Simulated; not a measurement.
A run. Input:

Input:
```yaml
crystal:
  lattice:
    - [0.0, 2.0180788451, 2.0180788451]
    - [2.0180788451, 0.0, 2.0180788451]
    - [2.0180788451, 2.0180788451, 0.0]
  atoms:
    - { symbol: Al, position: [0.0, 0.0, 0.0] }
kpoints:
  mp_grid: { grid: [17, 17, 17] }
basis: { xc_grid: 2 }
hamiltonian:
  xc: pbe
  pseudopotentials: { paw: { folder: ./paw }, kind: paw }
scf:
  occupations: { method: gaussian, width: 0.1 }
relax:
  f_tol: 0.01
  max_steps: 60
  cell: { stress_tol: 0.015 }
output: { eigenvalues: true }
```

Output (shortened):

```
Pseudopotential: Al, paw, valence charge 3
Functional definition: PBE
Crystal: 1 atoms, lattice volume = 16.438 Å³
Basis set: ecut = 420 eV, 331 PW (Γ), exchange–correlation on 40×40×40 points (8 copies of the dense FFT grid, shifted against one another)
Bands: 6, of which v1, the nominal top of the filled ones, is band 2 counted from 1 (1 counted from 0)
Symmetry: 48 space group operations
Space group: Fm-3m (ITA 225), of the structure as read, at distance tolerance 2.5e-5 Å
k-points: 165 of 4913
SCF iter   1: F=—  HF=-537.540387 eV  |F-HF|=—  |Δ(HF+E_count)|=         —  Δρ=2.28e-2  dr2=9.00e-2  ethr=3.10e-3  ⟨swp⟩=4.4  Hψ=8301  notcnv=0
preconditioner: auto → none
SCF iter   2: F=—  HF=-537.517769 eV  |F-HF|=—  |Δ(HF+E_count)|=   2.26e-2  Δρ=1.11e-2  dr2=2.11e-2  ethr=3.00e-3  ⟨swp⟩=1.6  Hψ=2434  notcnv=0  defer=21
SCF iter   3: F=—  HF=-537.506509 eV  |F-HF|=—  |Δ(HF+E_count)|=   1.13e-2  Δρ=2.24e-4  dr2=9.16e-6  ethr=7.05e-4  ⟨swp⟩=1.1  Hψ=920  notcnv=0  defer=82
SCF iter   4: F=—  HF=-537.506494 eV  |F-HF|=—  |Δ(HF+E_count)|=   1.43e-5  Δρ=2.04e-5  dr2=6.59e-8  ethr=3.33e-9  ⟨swp⟩=7.2  Hψ=5815  notcnv=0
SCF iter   5: F=-537.506494 eV  HF=-537.506494 eV  |F-HF|=5.08e-11  |Δ(HF+E_count)|=   4.19e-8  Δρ=1.62e-6  dr2=2.26e-10  ethr=2.20e-9  ⟨swp⟩=2.0  Hψ=2554  notcnv=0
SCF 1 converged in 5 iterations: F = -537.506494 eV  dr2 = 2.26e-10
relax step   1: F+E_penalty+E_count = -537.50649436 eV  Δ(F+E_penalty+E_count) = +0.000e0 eV  max|allowed force component| = 0.000e0 eV/Å  Δτ_max = 0.0000 Å  P = +0.200 GPa  Ω = 16.438 Å³  (5 SCF iters, dr2 threshold 1.00e-7 eV, accepted)
Crystal: 1 atoms, lattice volume = 16.485 Å³
iter 1 solved again at ethr=2.77e-8 eV; its pass at ethr=3.10e-3 eV (dr2=8.32e-7 eV) is discarded
SCF iter   1: F=—  HF=-537.506520 eV  |F-HF|=—  |Δ(HF+E_count)|=         —  Δρ=7.38e-5  dr2=8.98e-7  ethr=2.77e-8  ⟨swp⟩=2.3  Hψ=9206  notcnv=0
preconditioner: auto → none
SCF iter   2: F=—  HF=-537.506509 eV  |F-HF|=—  |Δ(HF+E_count)|=   1.07e-5  Δρ=3.65e-5  dr2=2.18e-7  ethr=2.77e-8  ⟨swp⟩=1.0  Hψ=990  notcnv=0
SCF iter   3: F=-537.506509 eV  HF=-537.506509 eV  |F-HF|=1.78e-11  |Δ(HF+E_count)|=   3.10e-7  Δρ=4.65e-7  dr2=2.77e-11  ethr=3.33e-9  ⟨swp⟩=3.6  Hψ=3121  notcnv=0
SCF 2 converged in 3 iterations: F = -537.506509 eV  dr2 = 2.77e-11
relax step   2: F+E_penalty+E_count = -537.50650909 eV  Δ(F+E_penalty+E_count) = -1.473e-5 eV  max|allowed force component| = 0.000e0 eV/Å  Δτ_max = 0.0000 Å  P = -0.023 GPa  Ω = 16.485 Å³  energy of the carried Pulay correction = -1.105e-5 eV  (3 SCF iters, …
Crystal: 1 atoms, lattice volume = 16.480 Å³
iter 1 solved again at ethr=3.60e-10 eV; its pass at ethr=3.10e-3 eV (dr2=1.08e-8 eV) is discarded
SCF iter   1: F=—  HF=-537.506520 eV  |F-HF|=—  |Δ(HF+E_count)|=         —  Δρ=8.37e-6  dr2=1.16e-8  ethr=3.60e-10  ⟨swp⟩=2.1  Hψ=9209  notcnv=0
preconditioner: auto → none
SCF iter   2: F=—  HF=-537.506511 eV  |F-HF|=—  |Δ(HF+E_count)|=   9.71e-6  Δρ=3.81e-6  dr2=2.41e-9  ethr=3.60e-10  ⟨swp⟩=2.0  Hψ=1234  notcnv=0
SCF iter   3: F=-537.506511 eV  HF=-537.506511 eV  |F-HF|=3.41e-13  |Δ(HF+E_count)|=   3.56e-9  Δρ=2.22e-7  dr2=5.59e-12  ethr=4.52e-11  ⟨swp⟩=3.1  Hψ=1991  notcnv=0
SCF 3 converged in 3 iterations: F = -537.506511 eV  dr2 = 5.59e-12
relax step   3: F+E_penalty+E_count = -537.50651060 eV  Δ(F+E_penalty+E_count) = -1.511e-6 eV  max|allowed force component| = 0.000e0 eV/Å  Δτ_max = 0.0000 Å  P =  0.000 GPa  Ω = 16.480 Å³  energy of the carried Pulay correction = -9.901e-6 eV  (3 SCF iters, …
Crystal: 1 atoms, lattice volume = 16.480 Å³
iter 1 solved again at ethr=5.37e-9 eV; its pass at ethr=3.10e-3 eV (dr2=1.61e-7 eV) is discarded
SCF iter   1: F=—  HF=-537.506530 eV  |F-HF|=—  |Δ(HF+E_count)|=         —  Δρ=1.68e-6  dr2=7.03e-11  ethr=5.37e-9  ⟨swp⟩=3.2  Hψ=11551  notcnv=0
preconditioner: auto → none
SCF iter   2: F=—  HF=-537.506520 eV  |F-HF|=—  |Δ(HF+E_count)|=   9.70e-6  Δρ=7.19e-7  dr2=8.42e-12  ethr=2.34e-12  ⟨swp⟩=2.0  Hψ=1240  notcnv=0
SCF iter   3: F=—  HF=-537.506520 eV  |F-HF|=—  |Δ(HF+E_count)|=  7.26e-11  Δρ=2.87e-7  dr2=1.26e-12  ethr=2.81e-13 (applied; sched 1.00e-12)  ⟨swp⟩=2.0  Hψ=1234  notcnv=0
SCF iter   4: F=-537.506520 eV  HF=-537.506520 eV  |F-HF|=1.14e-13  |Δ(HF+E_count)|=  1.42e-11  Δρ=1.89e-8  dr2=4.41e-14  ethr=1.00e-12  ⟨swp⟩=4.2  Hψ=2660  notcnv=0
SCF 4 converged in 4 iterations: F = -537.506520 eV  dr2 = 4.41e-14
relax step   4: F+E_penalty+E_count = -537.50652023 eV  Δ(F+E_penalty+E_count) = -9.630e-6 eV  max|allowed force component| = 0.000e0 eV/Å  Δτ_max = 0.0000 Å  P = +0.001 GPa  Ω = 16.480 Å³  stress off target by 9.02e-4 GPa  SCF on the basis re-selected at …
basis re-selected at this cell: Δ(F+E_penalty+E_count) = -9.630e-6 eV, ΔP = +0.001 GPa vs the last step
SCF converged after 4 iterations
Stability not checked: this state was not tested for a lower state beside it, because too few of the mixer's solves of this state at the end of the SCF gave a …
Free energy (F): -537.506520 eV
Harris-Foulkes:  -537.506520 eV  (|F-HF|=1.14e-13)
Internal energy: -537.503950 eV  (E = F + TS)
E sigma→0 (E₀):  -537.505235 eV
Entropy (-TS):   -0.002570 eV (-2.570 meV/atom)
Fermi energy:    7.950212 eV
--- Per-component energies (eV) ---
  E_band       = 10.570459
  E_kinetic    = 22.514900
  E_local      = 10.530140  (includes V_loc(G=0)·N_el)
  E_nonlocal   = 9.988249
  E_hartree    = 0.101346
  E_xc         = -37.687843
  E_vxc        = -29.171362  (∫ρ·V_xc dr)
  E_paw        = -469.405677  (= ΣΔE_a)
  E_vpaw       = -3.494157  (= ΣTr[D̂ρ^β])
  E_aug_tail   = -0.000002  (compensation charges beyond the density's cutoff)
  E_ewald      = -73.545062
  E_smearing   = -0.002570  (= −TS)
  E_closure    =  0.000000  (closes the sum)
  Σ components = -537.506520   (vs F -537.506520, Δ=0.00e0)
  [band-id]    e_kinetic+e_local+e_nonlocal+2·e_hartree+e_vxc+e_vpaw+e_augmentation_tail = 10.570459   (vs E_band 10.570459, Δ=-5.32e-8)
--- Forces (eV/Å), atoms counted from 1 ---
  atom   1  Al     0.00000000     0.00000000     0.00000000
  max |Σ_I F_I| component: 0.0 eV/Å
--- Stress (GPa, compression-positive) ---
        0.000902       0.000000       0.000000
        0.000000       0.000902       0.000000
        0.000000       0.000000       0.000902
  P = ⅓ Tr σ = 0.0009 GPa (0.009 kbar)
--- Band table (eV; the first three rows and the last of 165) ---
  k-point 0: bands = ["-3.1851", "20.4763", "20.4763", "20.4763", "22.0803", "22.0803"]
  k-point 1: bands = ["-3.0910", "18.8807", "20.1598", "20.1598", "22.5413", "22.5413"]
  k-point 2: bands = ["-2.8093", "16.5392", "19.6408", "19.6408", "22.6835", "23.4521"]
  k-point 164: bands = ["6.3623", "7.3816", "8.4584", "9.3141", "23.0264", "23.7857"]
--- Relaxed structure (3 steps of the walk, 3 accepted, 1 SCFs on fresh bases) ---
  F+E_penalty+E_count = -537.50652023 eV   max|allowed force component| = 0.000e0 eV/Å   (the final SCF, on the basis selected at the relaxed cell)
  cell:  # Å, volume = 16.4798 Å³
    - [0.0, 2.019793991669615, 2.019793991669615]
    - [2.019793991669615, 0.0, 2.019793991669615]
    - [2.019793991669615, 2.019793991669615, 0.0]
  atoms:
    - { symbol: Al, position: [0.0, 0.0, 0.0] }
```

Cost: about 4 core-seconds (a rough figure) on shared cores.

Symmetry was held in the PBE relaxation.

Potentials: the earlier of the program's two PAW sets.

The program is a plane-wave DFT code.
